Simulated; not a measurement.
Relaxation of a relaxed C cell (lonsdaleite, hexagonal diamond), doubled along one cell vector, shaken by Gaussian noise of σ = 0.08 Å a coordinate; 8 atoms in the cell, which starts as P1 (No. 1), aP8; a = b = 2.5116 Å, c = 8.3606 Å, α = β = 90.00°, γ = 120.00°. Level of theory: PBE (plane waves to 420 eV, PAW, scalar-relativistic). Γ-centred k-mesh 10×10×3 on the run's cell (coarser than for final values), Fermi–Dirac smearing 0.05 eV. This is the first round of the run.

The optimiser's lines from the output (shortened; P is positive under compression):

```
relax step   1: F+E_penalty+E_count = -2003.84031259 eV  Δ(F+E_penalty+E_count) = +0.000e0 eV  max|allowed force component| = 6.135e0 eV/Å  Δτ_max = 0.0000 Å  P = +10.730 GPa  Ω = 45.673 Å³  (7 SCF iters, dr2 threshold 1.00e-7 eV, accepted)
relax step   2: F+E_penalty+E_count = -2005.54079073 eV  Δ(F+E_penalty+E_count) = -1.700e0 eV  max|allowed force component| = 3.377e0 eV/Å  Δτ_max = 0.1608 Å  P = -1.824 GPa  Ω = 46.402 Å³  (6 SCF iters, dr2 threshold 8.00e-7 eV, accepted)
relax step   3: F+E_penalty+E_count = -2006.22390017 eV  Δ(F+E_penalty+E_count) = -6.831e-1 eV  max|allowed force component| = 6.282e-1 eV/Å  Δτ_max = 0.0779 Å  P = +2.563 GPa  Ω = 45.432 Å³  (6 SCF iters, dr2 threshold 8.00e-7 eV, accepted)
relax step   4: F+E_penalty+E_count = -2006.26181165 eV  Δ(F+E_penalty+E_count) = -3.791e-2 eV  max|allowed force component| = 5.052e-2 eV/Å  Δτ_max = 0.0145 Å  P = -0.573 GPa  Ω = 45.730 Å³  (6 SCF iters, dr2 threshold 8.00e-7 eV, accepted)
relax step   5: F+E_penalty+E_count = -2006.26268821 eV  Δ(F+E_penalty+E_count) = -8.766e-4 eV  max|allowed force component| = 2.941e-3 eV/Å  Δτ_max = 0.0011 Å  P = +0.057 GPa  Ω = 45.667 Å³  (6 SCF iters, dr2 threshold 8.00e-7 eV, accepted)
relax step   6: F+E_penalty+E_count = -2006.26266733 eV  Δ(F+E_penalty+E_count) = +2.088e-5 eV  max|allowed force component| = 3.278e-4 eV/Å  Δτ_max = 0.0001 Å  P = -0.001 GPa  Ω = 45.673 Å³  (6 SCF iters, dr2 threshold 2.44e-8 eV, accepted)
relax step   7: F+E_penalty+E_count = -2006.26266733 eV  Δ(F+E_penalty+E_count) = +0.000e0 eV  max|allowed force component| = 3.280e-4 eV/Å  Δτ_max = 0.0000 Å  P = +0.003 GPa  Ω = 45.673 Å³  stress off target by 3.20e-2 GPa  SCF on the basis re-selected at this cell (its energy is not comparable with the rows above)  (8 SCF iters)
relax step   8: F+E_penalty+E_count = -2006.26266584 eV  Δ(F+E_penalty+E_count) = +1.486e-6 eV  max|allowed force component| = 3.708e-5 eV/Å  Δτ_max = 0.0000 Å  P = -0.000 GPa  Ω = 45.673 Å³  (7 SCF iters, dr2 threshold 2.56e-9 eV, accepted)
relax step   9: F+E_penalty+E_count = -2006.26266584 eV  Δ(F+E_penalty+E_count) = +0.000e0 eV  max|allowed force component| = 3.701e-5 eV/Å  Δτ_max = 0.0000 Å  P = -0.000 GPa  Ω = 45.673 Å³  stress off target by 2.69e-4 GPa  SCF on the basis re-selected at this cell (its energy is not comparable with the rows above)  (8 SCF iters)
```

From the first to the last row the energy changes by -0.30 eV/atom and the volume by 0.0 %. The last row is marked as not comparable with the walk above it, whose basis was carried along; it does compare with step 1, since both stand on a basis selected at the nominal cutoff for their own cell.

Later rounds, restarted from the end of this one on a renewed k-mesh, logged 2 more steps and released under 1 meV/atom more. The final structure after all rounds: P6₃/mmc (No. 194), hP4, AFLOW prototype A_hP4_194_f (as in C); a = b = 2.5116 Å, c = 4.1803 Å, α = β = 90.00°, γ = 120.00°. Between re-selections the logged energies stand on a plane-wave basis carried along with the cell. No spin polarisation in the result.
